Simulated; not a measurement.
CaO (rock salt), relaxed and computed with several functionals (plane waves, PAW). Much of their spread follows the volume that each gives.

```json
[
 {"functional": "HSE06", "V (Å³/atom)": "13.81", "B₀ by P(V) fit (GPa)": "114"},
 {"functional": "r²SCAN", "V (Å³/atom)": "13.78", "B₀ by P(V) fit (GPa)": "117"},
 {"functional": "PBE", "V (Å³/atom)": "14.09", "B₀ by P(V) fit (GPa)": "105"},
 {"functional": "LDA", "V (Å³/atom)": "13.04", "B₀ by P(V) fit (GPa)": "?"}
]
```

Problem. Fit a straight line to ln B₀ against ln V and predict the withheld value.

Solution. Least squares on the 3 shown rows: ln B₀ = -4.56 × ln V + (16.716), with a scatter of 0.7 %. For LDA this gives 149. The run itself gave 129, a miss of 15.5 % of that. LDA's volume (13.04 Å³/atom) lies far outside the fitted range (13.78 to 14.09), so this is a long extrapolation from three close points that also differ in functional. Their small scatter says little about its error.

All cells were relaxed under the symmetry of their starts (and spin orders); stability against distortions was not tested throughout.

Potentials: the earlier of the program's two PAW sets. The files were generated under PBE; for other functionals the program regenerates the frozen cores, and for LDA and PBEsol the local potential too.

The program is a plane-wave DFT code.
